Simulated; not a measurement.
Given:

NaTaO₃ (cubic perovskite, Pm-3m), a = 3.977 Å, b = 3.977 Å, c = 3.977 Å, α = 90.00°, β = 90.00°, γ = 90.00°.

This is the PBE-relaxed structure.

Q: All from DFT-PBE with PAW potentials, unless another level is named. Predict the band gap.

A: 2.32 eV (indirect).

Q: What about the electron effective mass, band 1 of 3 at the edge?

A: 11 along [100], 0.61 along [110], 0.46 along [111] (mₑ).

Q: Predict the valence-band maximum.

A: at R.

Q: Predict the weight of the conduction-edge state by species (Voronoi cells).

A: Ta 69 %, O 29 %.

The first step of the workflow began from a Materials Project structure, measured or hypothetical; the Crystallography Open Database files this formula in space group No. 221, but the cells were not matched. Whether it is the stable phase at ambient conditions was not checked. Symmetry was held in the PBE relaxation; whether a distortion lowers the energy is not shown. No spin polarisation was allowed. Scalar-relativistic: spin–orbit coupling is off unless named, which matters more the heavier the elements.

Potentials: the later of the program's two PAW sets.
